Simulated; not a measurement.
Starting cell, Rb$_{2}$NaSbF$_{6}$ (space group Fm-3m):

```xyz
10
Lattice="0.0000 4.3408 4.3408 4.3408 0.0000 4.3408 4.3408 4.3408 0.0000" Properties=species:S:1:pos:R:3 pbc="T T T"
Rb     6.5112     6.5112     6.5112
Rb     2.1704     2.1704     2.1704
Na     4.3408     4.3408     4.3408
Sb     0.0000     0.0000     0.0000
F      2.1620     4.3408     4.3408
F      6.5197     4.3408     4.3408
F      4.3408     2.1620     4.3408
F      4.3408     6.5197     4.3408
F      4.3408     4.3408     2.1620
F      4.3408     4.3408     6.5197
```

The atoms are displaced by Q × the pattern below (from a DFPT mode at Γ, largest move 1; Q in Å), at fixed cell. It is one choice among 3 degenerate patterns.

```tsv
atom	x	y	z
Rb1	0.000	0.000	-0.528
Rb2	0.000	0.000	-0.528
Na3	0.000	0.000	0.063
Sb4	0.000	0.000	0.108
F5	0.000	0.000	1.000
F6	0.000	0.000	1.000
F7	0.000	0.000	1.000
F8	0.000	0.000	1.000
F9	0.000	0.000	-0.008
F10	0.000	0.000	-0.008
```

Method: LDA (plane waves to 420 eV, PAW, scalar-relativistic). k mesh 7×7×7 (Γ-centred), Fermi-Dirac smearing 0.05 eV. Energies are smeared free energies. Rb2NaSbF6 was relaxed with its symmetry unable to fall, and this cubic cell is a saddle, not a minimum: another, threefold degenerate mode at Γ is imaginary (68i cm⁻¹). The mode scanned here is a stable one. Spin-orbit coupling is left out, though Sb is heavy. This structure of Rb2NaSbF6 comes from the Materials Project and wasn't matched to a measured cell, so whether it has been observed is unchecked. ΔE is measured from the undisplaced structure.

```json
[
 {"Q (Å)": "-0.180", "ΔE (meV/cell)": "24.1"},
 {"Q (Å)": "-0.150", "ΔE (meV/cell)": "15.0"},
 {"Q (Å)": "-0.120", "ΔE (meV/cell)": "8.7"},
 {"Q (Å)": "-0.090", "ΔE (meV/cell)": "withheld"},
 {"Q (Å)": "-0.060", "ΔE (meV/cell)": "1.9"},
 {"Q (Å)": "-0.030", "ΔE (meV/cell)": "0.4"},
 {"Q (Å)": "0.000", "ΔE (meV/cell)": "0.0"},
 {"Q (Å)": "0.030", "ΔE (meV/cell)": "0.4"},
 {"Q (Å)": "0.060", "ΔE (meV/cell)": "1.9"},
 {"Q (Å)": "0.090", "ΔE (meV/cell)": "withheld"},
 {"Q (Å)": "0.120", "ΔE (meV/cell)": "8.7"},
 {"Q (Å)": "0.150", "ΔE (meV/cell)": "15.0"},
 {"Q (Å)": "0.180", "ΔE (meV/cell)": "24.1"}
]
```

Q: Fit an even polynomial form (powers 2, 4) to the given rows and predict ΔE at Q = -0.090.

A: Least squares on the 11 given rows: ΔE = (492.5)·Q² + (7756)·Q⁴, in meV/cell with Q in Å; root-mean-square residual 0.02 meV/cell. At -0.090 the fit gives 4.5 meV/cell; the calculation gives 4.5 meV/cell, the same to the digits shown. The quadratic term alone would give 4.0 meV/cell.

(A displaced cell: forces are minus the slopes of the energy, force constants its curvatures, and phonons follow from these.)
